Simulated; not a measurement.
Monolayer Zr2F2N (M2XT2 MXene (hcp sites)-type, P-3m1 in the vacuum cell, 5 atoms) is relaxed with PBE in a plane-wave PAW code. What in-plane lattice and thickness result?

a = 3.145 Å; 5.50 Å between the outermost nuclei.

Electronic character: metallic. Work function: 4.14 eV. Magnetism: unsettled; a net moment of 0.06 μB per atom on a 24×24 k-mesh, none on an 18×18 mesh.

The layer was typed in or built on a layer type; whether it exists free-standing was not checked. The PBE relaxation kept the symmetry of its start; whether a distortion lowers the energy is not shown. Only a ferromagnetic start was tried. Its moment survives on the finer k-mesh and vanishes on the coarser one, at nearly the same energy, so these runs don't show that the layer is magnetic. No Hubbard U is applied.

Potentials: the later of the program's two PAW sets.
